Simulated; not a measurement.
An input:

Input:
```yaml
crystal:
  lattice:
    - [2.9067608649, 0.0, 0.0]
    - [-1.4533804324, 2.5173287517, 0.0]
    - [0.0, 0.0, 7.47291]
  atoms:
    - { symbol: Ir, position: [0.6666666667, 0.3333333333, 0.75] }
    - { symbol: Ir, position: [0.3333333333, 0.6666666667, 0.25] }
    - { symbol: B, position: [0.6666666667, 0.3333333333, 0.4522] }
    - { symbol: B, position: [0.3333333333, 0.6666666667, 0.5478] }
    - { symbol: B, position: [0.3333333333, 0.6666666667, 0.9522] }
    - { symbol: B, position: [0.6666666667, 0.3333333333, 0.0478] }
kpoints:
  mp_grid: { grid: [9, 9, 4] }
basis: { xc_grid: 2 }
hamiltonian:
  xc: pbe
  pseudopotentials: { paw: { folder: ./paw }, kind: paw }
scf:
  occupations: { method: gaussian, width: 0.05 }
relax:
  f_tol: 0.02
  max_steps: 150
  cell: {}
output: { eigenvalues: true }
```

### Question
How many symmetry operations and irreducible k-points will the run report?

### Answer
24 operations, 36 of 324 k-points.

### Question
With a cutoff of 420 eV, how many plane waves at Γ?

### Answer
1057.

It took very roughly 30 core-seconds on shared server cores.

Space group P6_3/mmc. The start of the workflow was typed in or built on a structure type; neither database checked (COD, Materials Project) lists it. Its standing as an ambient phase is unchecked. The PBE relaxation kept the symmetry of its start; whether a distortion lowers the energy is not shown. No spin polarisation was allowed. Spin–orbit coupling is left out wherever it is not named.

Potentials: the earlier of the program's two PAW sets.

The program is a plane-wave DFT code.
